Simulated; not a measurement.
Relaxed ZrN (rock salt):

```
CELL_PARAMETERS angstrom
      0.00000     4.59474     4.59474
      2.29737     2.29737     4.59474
      2.29737     2.29737     0.00000
ATOMIC_POSITIONS crystal
  N  0.00000 0.00000 0.00000
  N  0.50000 0.00000 0.00000
  Zr 0.00000 0.50000 0.50000
  Zr 0.50000 0.50000 0.50000
```

The atoms are displaced by Q × the pattern below (from a DFPT mode at X = (0.5, 0.5, 0.0), largest move 1; Q in Å), at fixed cell. (q is in reciprocal vectors of the primitive cell; the cell shown is doubled to hold the pattern.)

```csv
atom,x,y,z
N1,0.000,0.000,0.384
N2,0.000,0.000,-0.384
Zr3,0.000,0.000,1.000
Zr4,0.000,0.000,-1.000
```

All values below come from PBE (plane waves to 420 eV, PAW, scalar-relativistic). k mesh 17×17×17 (Γ-centred), Fermi-Dirac smearing 0.05 eV. With partly filled bands, energies and forces of such displacements shift with the k mesh and the smearing. ZrN is run without spin polarisation. ZrN was relaxed with its symmetry unable to fall.

```csv
Q (Å),−dE/dQ from forces (eV/Å)
-0.180,6.841
-0.150,5.534
-0.120,4.368
-0.090,3.235
-0.060,2.144
-0.030,1.069
0.000,0.000
0.030,-1.069
0.060,-2.144
0.090,-3.235
0.120,-4.368
0.150,-5.534
0.180,-6.841
```

Q: What harmonic wavenumber does the curvature at Q = 0 give?

A: 228 cm⁻¹. E″ = 35.62 eV/Å², M = Σ mᵢ|uᵢ|² = 186.6 u, ν̃ = 521.5·√(|E″|/M).

(A displaced cell: forces are minus the slopes of the energy, force constants its curvatures, and phonons follow from these.)
